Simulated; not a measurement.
# How far is this RbSb₂P₂ from the hull?

The calculation used DFT PBE, scalar-relativistic, plane waves, PAW. Settings: cutoff 420 eV, Γ-centred meshes spaced at most about 0.3 Å⁻¹, and about 0.25 Å⁻¹ or finer for metals (2π included), Gaussian smearing. No spin polarisation.

The zero of energy is the elements' standard structures at the same level; no fitted shifts are applied. The references include black phosphorus.

All energies are static (0 K, no zero-point motion). These runs have no spin–orbit coupling, which can matter for Sb. In RbSb2P2 P4/mmm an odd number of electrons in the primitive cell allows no gap without spin; a larger cell or a magnetic state could open one. The reference form of P is held partly by dispersion forces, which this level lacks.

The competitors are the elements and 10 reference phases of this chemical system (from databases or known types, among them Rb2P3, Rb3P, Rb3P11, Rb3Sb, Rb5Sb4, RbP, RbP15, RbSb), relaxed at the same level; other known phases may be missing.

The candidate was reached from: Rb between sheets of the PPd type, stage 1.

```cif
data_structure
_symmetry_space_group_name_H-M 'P4/mmm'
_symmetry_Int_Tables_number 123
_cell_length_a 4.8964
_cell_length_b 4.8964
_cell_length_c 5.6060
_cell_angle_alpha 90.000
_cell_angle_beta 90.000
_cell_angle_gamma 90.000
_cell_volume 134.40
loop_
_atom_site_label
_atom_site_type_symbol
_atom_site_symmetry_multiplicity
_atom_site_Wyckoff_symbol
_atom_site_fract_x
_atom_site_fract_y
_atom_site_fract_z
_atom_site_occupancy
Rb1 Rb 1 b 0.00000 0.00000 0.50000 1
Sb1 Sb 2 f 0.50000 0.00000 0.00000 1
P1 P 2 h 0.50000 0.50000 0.30535 1
```

**Question.** Where does it stand against these competitors?

**Answer.** Not stable. Its formation energy is 0.034 eV/atom. The lowest competing mixture at this composition is this:

| phase | space group | source | share of atoms | ΔE_f (eV/atom) |
| --- | --- | --- | --- | --- |
| Sb | - | element | 0.2182 | -0.0015 |
| Rb3P11 | Pbcn (No. 60) | Materials Project | 0.5091 | -0.355 |
| RbSb2 | C2/m (No. 12) | Materials Project | 0.2727 | -0.308 |

The lowest database cell of Sb (-0.0015) lies slightly below the reference, hence the non-zero entry.

The mixture lies at -0.265 eV/atom, and the candidate lies 0.30 eV/atom above it. The candidate matches no cell in the subsets of the Crystallography Open Database and the Materials Project at hand. A phase this far over the hull is unlikely to be made. It holds P–P pairs (shortest 2.18 Å).
